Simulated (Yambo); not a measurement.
Material: Rb2O (space group R-3m, No. 166) under isotropic strain of +1 % on all lattice vectors; a = b = c = 4.795 Å, α = β = γ = 59.41° (3 atoms in the cell). The PBEsol cell relaxed from Materials Project entry mp-753746 was given an isotropic strain of +1 % on all lattice vectors, and the atoms were relaxed again.

With PBEsol (Quantum ESPRESSO, PseudoDojo norm-conserving, 84 Ry, scalar-relativistic), the gap between the mesh's edge points (F → Γ) is 1.402 eV.

**Question.** What does a G0W0 run in Yambo give for it (4×4×4 Γ-centred k mesh, 133 bands and a 7 Ry block in the screening, 133 bands in G with the Bruneval-Gonze terminator, plasmon pole fitted at 27.2 eV)?

**Answer.** The correction is 1.117 eV, giving 2.519 eV, 1.8 times the PBEsol value.  Convergence of the G0W0 settings was not tested. 

The structure is a Materials Project entry; no match was found in the copy of COD used, and its stability was not checked.
